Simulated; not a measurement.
Given:

ZrW2:
```
ZrW2
1.0
    0.00000     3.82708     3.82708
    3.82708     0.00000     3.82708
    3.82708     3.82708     0.00000
Zr W
2 4
Direct
  0.25000   0.25000   0.25000
  0.00000   0.00000   0.00000
  0.62500   0.12500   0.62500
  0.62500   0.62500   0.62500
  0.12500   0.62500   0.62500
  0.62500   0.62500   0.12500
```

This is the PBE-relaxed structure.

Task: All from plane-wave PAW PBE, unless another level is named. Give the Debye temperature from the elastic constants.

Result: 317 K.

Task: What about the highest zone-centre frequency?

Result: 7.65 THz.

Task: Predict the elastic constants (relaxed ions, GPa).

Result: C11 = 313, C12 = 163, C44 = 95.5.

Space group Fd-3m (cubic Laves (MgCu2 type)). The first step of the workflow began from a Materials Project structure, measured or hypothetical; the Crystallography Open Database files this formula in space group No. 227, but the cells were not matched. Whether it is the stable phase at ambient conditions was not checked. Symmetry was held in the PBE relaxation; of distortions, only those at the zone centre were tested. No spin polarisation was allowed. As this level gives no gap, shear constants depend on the k-mesh and smearing (Fermi–Dirac, 0.1 eV here). As this level gives no gap, phonon frequencies hold no LO–TO term and depend on the k-mesh and smearing (Fermi–Dirac, 0.1 eV here). Spin–orbit coupling is left out wherever it is not named.

Potentials: the later of the program's two PAW sets.
